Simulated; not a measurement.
## NMR crystallography of MoS2 with an Mo vacancy: given against relaxed positions

Start: a supercell of MoS2 (space group P6_3/mmc) built from an entry of the Crystallography Open Database (COD), with all atoms left at the host's positions.

```
Mo S
1.0
     6.33800    0.00000    0.00000
    -3.16900    5.48887    0.00000
     0.00000    0.00000   12.32400
Mo S
7 16
Direct
  0.16667 0.83333 0.25000
  0.66667 0.33333 0.25000
  0.66667 0.83333 0.25000
  0.33333 0.16667 0.75000
  0.33333 0.66667 0.75000
  0.83333 0.16667 0.75000
  0.83333 0.66667 0.75000
  0.16667 0.33333 0.62300
  0.16667 0.83333 0.62300
  0.66667 0.33333 0.62300
  0.66667 0.83333 0.62300
  0.33333 0.16667 0.12300
  0.33333 0.66667 0.12300
  0.83333 0.16667 0.12300
  0.83333 0.66667 0.12300
  0.16667 0.33333 0.87700
  0.16667 0.83333 0.87700
  0.66667 0.33333 0.87700
  0.66667 0.83333 0.87700
  0.33333 0.16667 0.37700
  0.33333 0.66667 0.37700
  0.83333 0.16667 0.37700
  0.83333 0.66667 0.37700
```

Atoms are numbered from 1 in the order listed; like atoms form one site, named after its first atom.

All values are calculated (DFT, PBE, plane waves and PAW, scalar-relativistic, collinear spin, 420 eV cutoff, Γ-centred 4×4×2 k-points, Fermi–Dirac smearing 0.01 eV, cell charge -2), not measured. Start moments as typed (μB): 0 0 0 0 0 0 0 0 0 0 0 0.5 0.5 0.5 0 0 0 0 0 0.5 0.5 0.5 0 by atom.

The largest force at the start is 0.46 eV/Å. Relaxing the ions at fixed cell moves them by 0.055 Å at most (atom 12, S) and 0.029 Å rms.

| site | atom | moved (Å) | first shell before | first shell after | V_zz before (10²¹ V/m²) | η before |
| --- | --- | --- | --- | --- | --- | --- |
| Mo1 | 1 | 0.009 | 6 S at 2.41 Å | 6 S at 2.39–2.41 Å | -8.90 | 0.28 |
| Mo4 | 4 | 0.002 | 6 S at 2.41 Å | 6 S at 2.41 Å | -7.66 | 0.02 |
| Mo7 | 7 | 0.000 | 6 S at 2.41 Å | 6 S at 2.42 Å | -7.40 | 0.00 |
| S8 | 8 | 0.004 | 3 Mo at 2.41 Å | 3 Mo at 2.41 Å | -5.24 | 0.00 |
| S9 | 9 | 0.012 | 3 Mo at 2.41 Å | 3 Mo at 2.41–2.42 Å | -5.10 | 0.01 |
| S12 | 12 | 0.055 | 2 Mo at 2.41 Å, angle 82° | 2 Mo at 2.39 Å, angle 83° | -3.15 | 0.46 |
| S15 | 15 | 0.014 | 3 Mo at 2.41 Å | 3 Mo at 2.41 Å | -4.64 | 0.00 |

Q: What are V_zz and η after the relaxation?

A: 

```json
{"site": "Mo1", "atom": "1", "V_zz after": "-9.60", "η after": "0.41", "change of V_zz": "-0.70"}
{"site": "Mo4", "atom": "4", "V_zz after": "-7.53", "η after": "0.02", "change of V_zz": "+0.13"}
{"site": "Mo7", "atom": "7", "V_zz after": "-7.03", "η after": "0.00", "change of V_zz": "+0.37"}
{"site": "S8", "atom": "8", "V_zz after": "-5.16", "η after": "0.00", "change of V_zz": "+0.08"}
{"site": "S9", "atom": "9", "V_zz after": "-4.93", "η after": "0.02", "change of V_zz": "+0.17"}
{"site": "S12", "atom": "12", "V_zz after": "-3.21", "η after": "0.34", "change of V_zz": "-0.06"}
{"site": "S15", "atom": "15", "V_zz after": "-4.94", "η after": "0.00", "change of V_zz": "-0.30"}
```

The largest change of V_zz is on Mo1, from -8.90 to -9.60. In per cent, |V_zz| changes by -5 to +8 on Mo, -3 to +7 on S (all sites that start above 2). The electronic state changes along with the positions (absolute moment from 0.3 to 0.0 μB), so the changes aren't those of geometry alone.

The defect repeats with the cell of 23 atoms, so it feels its images: sites between two images don't show the values beside a lone defect, and zeros or small values of η there can come from the images' arrangement. Mo and S carry a gradient in the pure host already, so the values there aren't the defect's effect alone. A uniform background compensates the cell's charge. The defect cell has no gap above 0.1 eV on its mesh, so the values can hang on the smearing and the k-mesh. Without spin–orbit coupling (the program notes it for Mo) the gradients can shift by some per cent, and by up to a factor of two, as the program warns.
Before: The neighbours have not yet relaxed around the defect (largest force 0.46 eV/Å), so a real crystal will differ.
After: The relaxation keeps the symmetry of the vacancy's site, so distortions that break it, Jahn–Teller ones too, aren't explored. The start moments die out, and the run ends without spin.

Of two timed runs behind this (inputs of 23 atoms), the shorter needed 2.9 min of wall time and the longer 7.5 min, on one thread of Arm Neoverse V1. Launch command: `dft run input.yaml --threads 1 --pin off --max-ram 3072MiB --backend cpu --events-out ev --progress --plain --runs-dir out`. The machines were shared, so the times are rough. The program was a development build.
